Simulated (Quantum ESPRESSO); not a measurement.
```yaml
crystal:
  lattice:
    - [6.24825, 0.00000, 0.00000]
    - [0.00000, 6.40101, 0.00000]
    - [0.00000, 0.00000, 4.26237]
  atoms:
    - { symbol: Ca, position: [0.50000, 0.50000, 0.50000] }
    - { symbol: Ca, position: [0.00000, 0.00000, 0.00000] }
    - { symbol: Cl, position: [0.78325, 0.17418, 0.50000] }
    - { symbol: Cl, position: [0.21675, 0.82582, 0.50000] }
    - { symbol: Cl, position: [0.28325, 0.32582, 0.00000] }
    - { symbol: Cl, position: [0.71675, 0.67418, 0.00000] }
```
The cell was made here from a computed Materials Project entry: strained by +2 % along the third axis of the standard frame and by -1 % across it, atoms relaxed (PBE without dispersion, pw.x of a modified build of Quantum ESPRESSO, symmetry kept). The parent is CaCl2 in Pnnm; whether this form has been observed was not checked. Stability against distortions was not tested.

A lattice sum over point charges, one formal value an element (Ca +2, Cl -1), with no Sternheimer factor, costs far less than a self-consistent run. Taken along the main axis of each site's self-consistent tensor, it gives:

```json
[
 {"site": "Ca (atoms 1, 2)", "V along that axis, point charges (a.u.)": "0.004"},
 {"site": "Cl (atoms 3, 4, 5, 6)", "V along that axis, point charges (a.u.)": "-0.034"}
]
```

### Question
How do the values of a PBE PAW density (pw.x of Quantum ESPRESSO, JTH datasets) with the all-electron reconstruction of Petrilli and co-workers compare?

### Answer
```
site  Vzz, PAW (a.u.)  PAW over point charges
----  ---------------  ----------------------
Ca              0.124                      35
Cl             -0.513                      15
```
  Cores are frozen. Against all-electron runs on small test molecules, this scheme's |Vzz| missed by −3 to −9 % on Cl. Ca had no test against all-electron runs.
